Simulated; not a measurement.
Here is the system:

BaTe:
Space group Fm-3m (No. 225); a = b = c = 7.0645 Å, α = β = γ = 90.00°

```json
[
 {"atom": "Ba", "site": "4a", "symmetry": "m-3m", "x": "0.0000", "y": "0.0000", "z": "0.0000"},
 {"atom": "Te", "site": "4b", "symmetry": "m-3m", "x": "0.5000", "y": "0.5000", "z": "0.5000"}
]
```
(The calculation used a cell of 2 atoms; values per cell refer to that cell.)

This is the PBE-relaxed structure.

Question: All from PBE (plane waves, PAW), unless another level is named. Estimate the Born charges (a third of the trace).

Answer: Ba +2.58, Te -2.58 e.

Question: What about the Bader charges?

Answer: Ba +1.36, Te -1.36 e.

Symmetry was held in the PBE relaxation; of distortions, only those at the zone centre were tested. Spin–orbit coupling is left out wherever it is not named.

Potentials: the later of the program's two PAW sets.
